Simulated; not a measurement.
Question: HfSiO$_{4}$ in space group I4_1/amd (No. 141; Hf on 4a, Si on 4b, O on 16h) is relaxed with plane-wave PAW PBEsol. What lattice parameters of the conventional cell result?

Answer: a = 6.583 Å, c = 5.967 Å.

Question: Give the free coordinates with the occupied sites.

Answer: In one choice of origin and axes:

| atom | site | symmetry | x | y | z |
|---|---|---|---|---|---|
| Hf | 4a | -4m2 | 0.0000 | 0.0000 | 0.0000 |
| Si | 4b | -4m2 | 0.0000 | 0.0000 | 0.5000 |
| O | 16h | .m. | 0.3152 | 0.0000 | 0.0681 |

Question: Is it a metal or does it have a gap at this level?

Answer: A gap of 5.37 eV, indirect.

Symmetry was held in the PBEsol relaxation. No spin polarisation was allowed. Scalar-relativistic: spin–orbit coupling is off unless named, which matters more the heavier the elements.

Potentials: the earlier of the program's two PAW sets. The files were generated under PBE; for other functionals the program regenerates the frozen cores, and for LDA and PBEsol the local potential too.
